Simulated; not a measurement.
Given:

WO3 (space group P6/mmm)

Space group P6/mmm (No. 191); a = b = 7.3814 Å, c = 3.7969 Å, α = β = 90.00°, γ = 120.00°

```json
[
 {"atom": "W", "site": "3f", "symmetry": "mmm", "x": "0.0000", "y": "0.5000", "z": "0.0000"},
 {"atom": "O", "site": "6l", "symmetry": "mm2", "x": "0.2142", "y": "0.4284", "z": "0.0000"},
 {"atom": "O", "site": "3g", "symmetry": "mmm", "x": "0.5000", "y": "0.5000", "z": "0.5000"}
]
```

The volume is varied about the relaxed value V₀ at fixed cell shape. The atoms relax within the cell's symmetry.

Level of theory: r2SCAN (plane waves to 500 eV, PAW, scalar-relativistic). k mesh 4×4×7 (Γ-centred), Fermi-Dirac smearing 0.05 eV. Energies are smeared free energies. Compression counts positive. With the shape held, the modulus is that of even scaling; a crystal free to change shape is softer. Spin-orbit coupling is left out, though W is heavy. This is one of several known forms of WO3; the measured ambient cells at hand have space group No. 2 or 14 or 129. WO3 is run without spin polarisation. WO3 was relaxed with its symmetry unable to fall. ΔE is measured from the relaxed starting cell.

The scan covers V/V₀ from 0.900 to 1.100 in 11 points.

What is the fitted pressure derivative B₀′?

3.5.

What bulk modulus at fixed cell shape B₀ follows from a third-order Birch-Murnaghan fit?

195 GPa.

(A scan under strain: stresses follow from slopes of the energy per volume, elastic moduli from its curvatures.)
